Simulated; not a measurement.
**Question.** LaSe (rock salt, Fm-3m) is relaxed with plane-wave PAW r²SCAN. What lattice parameters of the conventional cell result?

**Answer.** a = 6.106 Å.

**Question.** Is it a metal or does it have a gap at this level?

**Answer.** No gap at this level.

The first step of the workflow began from a Materials Project structure, measured or hypothetical; the Crystallography Open Database files this formula in space group No. 225, but the cells were not matched. Whether it is the stable phase at ambient conditions was not checked. The cell was relaxed with r²SCAN under the symmetry of its start; its stability against distortions is not shown here. With an odd number of electrons in the cell and no spin polarisation, the count alone makes it a metal. Spin–orbit coupling is left out wherever it is not named.

Potentials: the later of the program's two PAW sets.
